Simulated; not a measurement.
Given:

Zn$_{3}$GaNO$_{3}$:
```xyz
8
Lattice="3.2534 0.0000 0.0000 -1.6267 2.8176 0.0000 0.0000 0.0000 10.3691" Properties=species:S:1:pos:R:3 pbc="T T T"
Ga     0.0000     1.8784     0.1317
N      0.0000     1.8784     1.9571
Zn     1.6267     0.9392     2.5493
O      1.6267     0.9392     4.6093
Zn     0.0000     1.8784     5.0992
O      0.0000     1.8784     7.1666
Zn     1.6267     0.9392     7.6376
O      1.6267     0.9392     9.7303
```

This is the PBEsol-relaxed structure.

Task: All from DFT-PBEsol with PAW potentials, unless another level is named. Give the highest zone-centre frequency.

Result: 87.0 meV.

Task: Next, the bulk modulus (Birch–Murnaghan fit)?

Result: 139 GPa.

Space group P3m1. The start of the workflow was typed in or built on a structure type; neither database checked (COD, Materials Project) lists it. Its standing as an ambient phase is unchecked. The PBEsol relaxation kept the symmetry of its start; of distortions, only those at the zone centre were tested.

Potentials: the earlier of the program's two PAW sets. The files were generated under PBE; for other functionals the program regenerates the frozen cores, and for LDA and PBEsol the local potential too.
